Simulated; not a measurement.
### Question
Each is relaxed and computed with r²SCAN (plane waves, PAW). Which is the only one with a gap?
A) AlBRu3, cubic perovskite
B) AlOF, P1 (Pearson symbol aP9)
C) AlPt3C, anti-perovskite
D) Ta2AlB2, P-6m2 (Ta on 2h, Al on 1a, B on 1b, B on 1f)

### Answer
B, AlOF, P1 (Pearson symbol aP9). AlOF: gap 4.81 eV (indirect); AlPt3C: metal; AlBRu3: metal; Ta2AlB2: metal. Typed or built starts, not in the databases checked: AlOF, P1 (Pearson symbol aP9); AlPt3C, anti-perovskite; AlBRu3, cubic perovskite; Ta2AlB2, P-6m2 (Ta on 2h, Al on 1a, B on 1b, B on 1f). All cells were relaxed under the symmetry of their starts (and spin orders); stability against distortions was not tested throughout. Named crystals with no word on spin ran without spin polarisation. Spin–orbit coupling is left out wherever it is not named.

Potentials: the earlier of the program's two PAW sets. The files were generated under PBE; for other functionals the program regenerates the frozen cores, and for LDA and PBEsol the local potential too.
